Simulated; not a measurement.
Formation energy of CsCl-type PaIn

The computed numbers are results of PBE, scalar-relativistic (collinear spin) in a plane-wave PAW code at 420 eV, 10×10×10 k-mesh, Gaussian smearing of 0.05 eV; PAW files: the program's generated set soft_2.

The cell came from substitution into a structure type; no database entry of this phase was matched, which doesn't show that none exists.

Symmetry: Pm-3m, No. 221, cubic system. Conventional cell: a = 3.765 Å, b = 3.765 Å, c = 3.765 Å, α = 90.00°, β = 90.00°, γ = 90.00°. Pa (site symmetry m-3m) has 8 In at 3.26 Å as nearest neighbours. In (site symmetry m-3m) has 8 Pa at 3.26 Å as nearest neighbours. (Shells end 15 % past the nearest neighbour.)

The elements were computed in their standard states with the same datasets, cutoff and functional (metals past bismuth relaxed, though not below 94.5 % of their measured volumes, the rest of the way estimated from pressure and bulk modulus). The compound's run is ferromagnetic, with site spin moments Pa 1.03 μB. Absolute energies hang on the potentials; compare differences alone.

Energy of the relaxed cell (2 atoms, smearing extrapolated to zero): -19245.231 eV. Elements, in eV/atom: Pa -13647.811, In -5597.847.

Problem. What is the formation energy?

Solution. [-19245.231 − (1 × -13647.811 + 1 × -5597.847)] / 2 = 0.21 eV/atom, or 21 kJ per mole of atoms.

The value is for 0 K, without zero-point energy. A positive value means that this structure is unstable even against the elements at this level.

The equation of state at this level isn't smooth, a sign that the magnetic state shifts with volume and isn't converged in the mesh. For elements this heavy, spin–orbit coupling would shift levels and gaps; it isn't included here. The run wasn't fully tested for a lower electronic state. Site moments are of spin, integrated over atomic spheres. The moments were started parallel, and the real magnetic order may be another.

Cost: 8 of the runs behind this (inputs of 2 atoms) needed 7.2 to 14 s of wall time each (median 8.3 s), on 2 threads (processor not recorded). The program was a development build.
